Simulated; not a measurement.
Relaxation of a generated cell, CsAu placed in the AFLOW prototype AB_oP8_62_c_c (B31, as in MnP); 8 atoms in the cell, which starts as Pnma (No. 62), oP8; a = 7.719 Å, b = 4.683 Å, c = 8.693 Å, α = β = γ = 90.00°. The numbers are results of PBE (plane waves to 420 eV, PAW, scalar-relativistic), not measurements. Γ-centred k-mesh 5×7×4 on the run's cell (coarser than for final values), Fermi–Dirac smearing 0.05 eV. This is the first round of the run.

The optimiser's lines from the output (shortened; P is positive under compression):

```
relax step   1: F+E_penalty+E_count = -75281.85166510 eV  Δ(F+E_penalty+E_count) = +0.000e0 eV  max|allowed force component| = 2.386e-1 eV/Å  Δτ_max = 0.0000 Å  P = +2.601 GPa  Ω = 314.238 Å³  (7 SCF iters, dr2 threshold 1.00e-7 eV, accepted)
relax step   2: F+E_penalty+E_count = -75282.31245999 eV  Δ(F+E_penalty+E_count) = -4.608e-1 eV  max|allowed force component| = 1.556e-1 eV/Å  Δτ_max = 0.0858 Å  P = +1.281 GPa  Ω = 343.334 Å³  (7 SCF iters, dr2 threshold 8.00e-7 eV, accepted)
relax step   3: F+E_penalty+E_count = -75282.64790936 eV  Δ(F+E_penalty+E_count) = -3.354e-1 eV  max|allowed force component| = 9.966e-2 eV/Å  Δτ_max = 0.1708 Å  P = +0.458 GPa  Ω = 375.750 Å³  (8 SCF iters, dr2 threshold 8.00e-7 eV, accepted)
relax step   4: F+E_penalty+E_count = -75282.77362557 eV  Δ(F+E_penalty+E_count) = -1.257e-1 eV  max|allowed force component| = 4.293e-2 eV/Å  Δτ_max = 0.1929 Å  P = -0.017 GPa  Ω = 397.995 Å³  (8 SCF iters, dr2 threshold 8.00e-7 eV, accepted)
relax step   5: F+E_penalty+E_count = -75282.79561532 eV  Δ(F+E_penalty+E_count) = -2.199e-2 eV  max|allowed force component| = 8.239e-3 eV/Å  Δτ_max = 0.1067 Å  P = +0.035 GPa  Ω = 398.710 Å³  (8 SCF iters, dr2 threshold 1.15e-7 eV, accepted)
relax step   6: F+E_penalty+E_count = -75282.79698817 eV  Δ(F+E_penalty+E_count) = -1.373e-3 eV  max|allowed force component| = 1.549e-3 eV/Å  Δτ_max = 0.0198 Å  P = +0.007 GPa  Ω = 399.738 Å³  (8 SCF iters, dr2 threshold 1.90e-8 eV, accepted)
relax step   7: F+E_penalty+E_count = -75282.79702916 eV  Δ(F+E_penalty+E_count) = -4.099e-5 eV  max|allowed force component| = 1.284e-4 eV/Å  Δτ_max = 0.0048 Å  P = -0.000 GPa  Ω = 399.996 Å³  (10 SCF iters, accepted)
relax step   8: F+E_penalty+E_count = -75282.81200752 eV  Δ(F+E_penalty+E_count) = -1.498e-2 eV  max|allowed force component| = 1.893e-4 eV/Å  Δτ_max = 0.0000 Å  P = +0.090 GPa  Ω = 399.996 Å³  stress off target by 1.46e-1 GPa  SCF on the basis re-selected at this cell (its energy is not comparable with the rows above)  (10 SCF iters)
relax step   9: F+E_penalty+E_count = -75282.81446181 eV  Δ(F+E_penalty+E_count) = -2.454e-3 eV  max|allowed force component| = 4.837e-3 eV/Å  Δτ_max = 0.0131 Å  P = +0.029 GPa  Ω = 403.102 Å³  (7 SCF iters, dr2 threshold 5.33e-8 eV, accepted)
relax step  10: F+E_penalty+E_count = -75282.81462343 eV  Δ(F+E_penalty+E_count) = -1.616e-4 eV  max|allowed force component| = 2.485e-3 eV/Å  Δτ_max = 0.0069 Å  P = +0.002 GPa  Ω = 404.528 Å³  (8 SCF iters, dr2 threshold 3.72e-9 eV, accepted)
relax step  11: F+E_penalty+E_count = -75282.81485251 eV  Δ(F+E_penalty+E_count) = -2.291e-4 eV  max|allowed force component| = 2.484e-3 eV/Å  Δτ_max = 0.0000 Å  P = +0.001 GPa  Ω = 404.528 Å³  stress off target by 4.34e-3 GPa  SCF on the basis re-selected at this cell (its energy is not comparable with the rows above)  (6 SCF iters)
```

From the first to the last row the energy changes by -0.12 eV/atom and the volume by +28.7 %. The last row is marked as not comparable with the walk above it, whose basis was carried along; it does compare with step 1, since both stand on a basis selected at the nominal cutoff for their own cell.

Later rounds, restarted from the end of this one on a renewed k-mesh, logged 4 more steps and released under 1 meV/atom more. The final structure after all rounds: P6₃/mmc (No. 194), hP4, NiAs type; a = 5.1700 Å, b = 5.1700 Å, c = 8.7364 Å, α = 90.00°, β = 90.00°, γ = 120.00°. Between re-selections the logged energies stand on a plane-wave basis carried along with the cell. No spin polarisation in the result.

The run could not lose the symmetry of its start: the end is stationary, and may be a saddle point rather than a minimum.

The relaxed structure here is a generated cell of CsAu: the first start was made by placing the elements on the sites of a structure type, and the end was not matched to a known phase here, so it may be hypothetical. Known forms of CsAu include space group No. 221.
